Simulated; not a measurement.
An elastic tensor (GPa, Voigt order, standard axes) from PBEsol in a plane-wave PAW code:

```
  0.6   67.6   67.6    0.0    0.0    0.0
 67.6    0.6   67.6    0.0    0.0    0.0
 67.6   67.6    0.6    0.0    0.0    0.0
  0.0    0.0    0.0  -74.6    0.0    0.0
  0.0    0.0    0.0    0.0  -74.6    0.0
  0.0    0.0    0.0    0.0    0.0  -74.6
```

Which compound is it?
A) KZnF3, cubic perovskite
B) Be, diamond
C) GaN, rock salt
D) Al2Au, fluorite or antifluorite type

B, Be, diamond

Space group Fd-3m (diamond). The start of the workflow was typed in or built on a structure type; neither database checked (COD, Materials Project) lists it. It is not the phase usual at ambient conditions (space group No. 194). The PBEsol relaxation kept the symmetry of its start. At this level the phase is mechanically unstable. As this level gives no gap, shear constants depend on the k-mesh and smearing (Fermi–Dirac, 0.1 eV here).

Potentials: the later of the program's two PAW sets.
